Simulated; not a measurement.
## RaAg2 (MoPt2-type structure)

Method: PBE, scalar-relativistic; no spin polarisation; PAW, 600 eV, 10×10×10 k-mesh, Gaussian smearing of 0.05 eV; PAW files: the program's generated set soft_2.

```cif
data_structure
_symmetry_space_group_name_H-M 'P 1'
_symmetry_Int_Tables_number 1
_cell_length_a 5.8530
_cell_length_b 5.8530
_cell_length_c 5.8530
_cell_angle_alpha 134.197
_cell_angle_beta 134.525
_cell_angle_gamma 66.525
_cell_volume 100.87
loop_
_atom_site_label
_atom_site_type_symbol
_atom_site_fract_x
_atom_site_fract_y
_atom_site_fract_z
_atom_site_occupancy
Ra1 Ra 0.00000 0.00000 0.00000 1
Ag1 Ag 0.65045 0.65045 0.00000 1
Ag2 Ag 0.34955 0.34955 0.00000 1
```

The structure was built from a prototype; whether the compound forms in it isn't claimed.

Path: Γ–X–F2 | Σ0–Γ–Y0 | U0–X | Γ–R–W–S–Γ–T–W, with Γ = (0.000, 0.000, 0.000), X = (0.500, 0.500, -0.500), F2 = (0.303, 0.697, -0.697), Σ0 = (-0.303, 0.303, -0.303), Y0 = (-0.304, 0.304, 0.304), U0 = (0.304, 0.696, -0.304), R = (0.000, 0.500, -0.500), W = (-0.250, 0.750, -0.250), S = (0.000, 0.500, 0.000), T = (-0.500, 0.500, 0.000) in reciprocal vectors of the calculation's cell.

Problem. Is it a metal or an insulator, and if it has a gap, where are the band edges on this path?

Solution. A metal: bands cross the Fermi level.

Levels between -3 and 5 eV from the Fermi level at the path's named points:
| point | below E_F (eV) | above E_F (eV) |
| --- | --- | --- |
| Γ |  | 0.00 1.88 1.91 2.24 2.31 |
| X | -1.90 | 1.80 3.28 3.34 3.35 4.36 4.41 |
| F2 and Σ0 | -1.44 -1.28 -0.71 | 2.17 2.49 3.80 4.85 |
| Y0 and U0 | -1.46 -1.30 -0.72 | 2.24 2.47 3.80 4.88 |
| R | -2.07 -1.60 | 0.77 1.93 2.17 3.44 4.90 |
| W | -2.40 -0.15 | 0.27 0.28 3.31 3.42 3.45 |
| S | -2.09 -1.63 | 0.75 1.92 2.23 3.45 4.93 |
| T | -2.42 -0.11 | 0.68 0.95 1.55 2.59 3.84 |

For elements this heavy, spin–orbit coupling would shift levels and gaps; it isn't included here.

The PBE single point behind this (3 atoms in its input) took 4.3 min of wall time on 2 threads (processor not recorded). The program was a development build.
